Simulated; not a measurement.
# BiAs: one input, then a changed one

The cell was built from the zincblende type and relaxed in the same program; it needn't be a known or the stable phase. The listed cell was then made from it by scaling, straining or moving an atom.

First run: DFT, PBE, PAW with the program's default frozen-core files, scalar-relativistic.

Command: `dft run input.yaml --threads 1 --pin off --max-ram 2048MiB --backend cpu --events-out ev --progress --plain --runs-dir out` The run took 20 s on 1 thread of Arm Neoverse V1 (shared host), peak memory 0.48 GiB.

```yaml
crystal:
  lattice:
    - [0.0, 3.3866785904, 3.3531471192]
    - [3.3866785904, 0.0, 3.3531471192]
    - [3.3866785904, 3.3866785904, 0.0]
  atoms:
    - { symbol: As, position: [0.0, 0.0, 0.0] }
    - { symbol: Bi, position: [0.25, 0.25, 0.25] }
kpoints:
  mp_grid: { grid: [10, 10, 10] }
scf:
  occupations: { method: fermi_dirac, width: 0.05 }
hamiltonian:
  xc: pbe
  pseudopotentials: { kind: paw }
output:
  forces: true
  stress: true
  eigenvalues: true
  efg: { contact_densities: true }
```

Result: converged; pressure -0.72 GPa; no gap on the k mesh; 8 SCF iterations.

No spin–orbit coupling, which matters for the heavy atoms here.

The input is then changed:

```diff
@@ -11,4 +11,5 @@
 scf:
   occupations: { method: fermi_dirac, width: 0.05 }
+  n_extra_bands: 32
 hamiltonian:
   xc: pbe
@@ -19,3 +20,9 @@
   eigenvalues: true
   efg: { contact_densities: true }
+  write_density: true
+  write_potential: true
+  elf: true
+  volumetric_format: npy
+basis:
+  ecutwfc: "250 eV"
```

(1) Predict the outcome of the changed run.

## Answers

(1) It converged; energy at zero smearing +857.5 meV/atom from the first run; pressure -0.35 GPa; no gap on the k mesh; 8 SCF iterations.
